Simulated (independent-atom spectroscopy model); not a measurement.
Calculated: specular X-ray reflectivity by Parratt recursion with Névot-Croce roughness and Henke factors; no beam divergence or background; θ is the grazing angle of incidence, not 2θ. Photon energy 8047.8 eV (λ = 1.5406 Å).

Question: A film of B₄C lies on Si (density 2.33 g/cm³, roughness 0.17 nm). What thickness, density and surface roughness give this curve?

```tsv
θ (°)	log₁₀ R
0.07	0.00
0.09	0.00
0.11	0.00
0.13	0.00
0.15	0.00
0.17	0.00
0.19	0.00
0.21	-0.01
0.23	-0.54
0.25	-0.96
0.27	-1.51
0.29	-1.41
0.31	-1.49
0.33	-1.81
0.35	-2.07
0.37	-2.01
0.39	-2.01
0.41	-2.19
0.43	-2.45
0.45	-2.53
0.47	-2.45
0.49	-2.47
0.51	-2.64
0.53	-2.86
0.55	-2.90
0.57	-2.82
0.59	-2.83
0.61	-2.97
0.63	-3.17
0.65	-3.22
0.67	-3.14
0.69	-3.12
0.71	-3.23
0.73	-3.42
0.75	-3.50
0.77	-3.43
0.79	-3.38
0.81	-3.45
0.83	-3.62
0.85	-3.74
0.87	-3.69
0.89	-3.61
0.91	-3.64
0.93	-3.78
0.95	-3.93
0.97	-3.92
0.99	-3.83
1.01	-3.82
1.03	-3.92
1.05	-4.08
```

Answer: The curve was made with thickness 40.4 nm, density 2.22 g/cm³ and roughness 0.11 nm. In a fit the fringe spacing fixes the thickness, the fringe contrast the density (the film is lighter than the substrate, whose critical angle can dominate), and the decay at high angle the roughness. Three successive clear minima on this grid, from 0.75° to 0.95°, give λ/(2Δsin θ) ≈ 44 nm without a refraction correction.
